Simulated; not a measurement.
**Question.** Volume from PBE minus that from PBE+D3(BJ) (% of the latter), each on its own relaxed cell (plane waves, PAW; no spin–orbit coupling, no Hubbard U), over 29 phases of the class «layered and molecular crystals»: what sign and size do you expect?

**Answer.** Mean 18.6 %, median 19.0 %, mean absolute 18.6 %; eight in ten lie between 8.1 and 25.5 %, and 100 % are above zero.

Some cases that may be named, with their rank among the 29 from the lowest: Te2Pt, P-3m1 (Te on 2d, Pt on 1a) 7.8 % (rank 3); SnO, P4/nmm (Sn on 2c, O on 2a) 8.1 % (rank 4); SnSe2, CdI2 type 18.7 % (rank 14); CdI2, CdI2 type 19.0 % (rank 15); MoS2, R3m (Mo on 3a, S on 3a, S on 3a) 26.6 % (rank 27); SiSe2, Ibam (Se on 8j, Si on 4a) 36.3 % (rank 28).

The phases are those computed here (of each formula those with measured values and the lowest at some level), not a balanced benchmark, and neither functional is the truth. Pairs that end in unlike spin orders or unlike minima (c/a over 6 % apart, 30 % for weakly bound crystals), magnets with 4f shells, solids of gases and phases set aside for tests are left out.

Relaxed far from the usual cell of the phase: CdI2, CdI2 type with PBE; SnSe2, CdI2 type with PBE; MoS2, R3m (Mo on 3a, S on 3a, S on 3a) with PBE; SiSe2, Ibam (Se on 8j, Si on 4a) with PBE. Weakly bound layers, chains or molecules computed without a dispersion correction, so cells and soft constants are ill determined: Te2Pt, P-3m1 (Te on 2d, Pt on 1a) with PBE; SnO, P4/nmm (Sn on 2c, O on 2a) with PBE; CdI2, CdI2 type with PBE; SnSe2, CdI2 type with PBE; MoS2, R3m (Mo on 3a, S on 3a, S on 3a) with PBE; SiSe2, Ibam (Se on 8j, Si on 4a) with PBE. All cells were relaxed under the symmetry of their starts (and spin orders); stability against distortions was not tested throughout. Named crystals with no word on spin ran without spin polarisation. Spin–orbit coupling is left out wherever it is not named.

Potentials: the later of the program's two PAW sets.

The program is a plane-wave DFT code.
